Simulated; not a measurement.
The relaxed structure here is a generated cell of TaSi2: the first start was made by placing the elements on the sites of a structure type, and the end was not matched to a known phase here, so it may be hypothetical. Known forms of TaSi2 include space group No. 181.

The end point of a relaxation of TaSi2. Space group R-3m (No. 166). These are r2SCAN (plane waves to 500 eV, PAW, scalar-relativistic) values and carry that method's errors.

Space group R-3m, hexagonal axes (No. 166); a = 4.290 Å, b = 4.290 Å, c = 18.473 Å, α = 90.00°, β = 90.00°, γ = 120.00°

```json
[
 {"atom": "Ta", "site": "6c", "symmetry": "3m", "x": "0.0000", "y": "0.0000", "z": "0.2778"},
 {"atom": "Si", "site": "6c", "symmetry": "3m", "x": "0.0000", "y": "0.0000", "z": "0.4178"},
 {"atom": "Si", "site": "6c", "symmetry": "3m", "x": "0.0000", "y": "0.0000", "z": "0.1356"}
]
```
(The calculation used a cell of 6 atoms; values per cell refer to that cell.)

- Volume per atom: 16.36 Å³
- Band gap: zero (metallic)
- Density of states at the Fermi level: about 0.62 states/eV/atom (0.05 eV Fermi–Dirac broadening, 13×13×13 k-mesh)
- Shortest distances: Si–Ta 2.53 Å; Si–Si 2.65 Å; Ta–Ta 3.22 Å
- k-mesh: 13×13×13

Band energies at high-symmetry points (eV from the Fermi level; labels of this space group; no spin-orbit coupling), from −5 eV up to 1.7 eV:

```json
[
 {"point": "Γ", "energies": "-4.32 -4.32 -4.10 -4.10 -3.04 -1.79 -1.79 -1.77 -1.65 -0.96 0.53 0.53 1.26 1.26"},
 {"point": "T", "energies": "-4.04 -4.04 -3.81 -3.81 -3.56 -2.59 -2.59 -1.15 -1.10 -0.99 -0.99 1.56"},
 {"point": "H2", "energies": "-4.09 -2.50 -2.33 -1.84 -1.25 -0.72 -0.37 0.57"},
 {"point": "H0", "energies": "-4.09 -2.50 -2.33 -1.84 -1.25 -0.72 -0.37 0.57"},
 {"point": "L", "energies": "-4.16 -3.89 -3.87 -3.27 -2.09 -1.10 -0.42 -0.15 0.13 0.57"},
 {"point": "S0", "energies": "-4.97 -4.24 -2.46 -2.35 -1.82 -1.26 -0.74 -0.34 0.58 1.63"},
 {"point": "S2", "energies": "-4.97 -4.24 -2.46 -2.35 -1.82 -1.26 -0.74 -0.34 0.58 1.63"},
 {"point": "F", "energies": "-3.18 -2.53 -1.98 -1.44 -1.30 -0.94 -0.93 0.05 0.71 0.86"}
]
```

No spin polarisation in the result.

The run could not lose the symmetry of its start: the end is stationary, and may be a saddle point rather than a minimum.

It was reached from a disturbed copy of a Fm-3m (No. 225) cell (fluorite type), against which it lies -0.30 eV/atom.
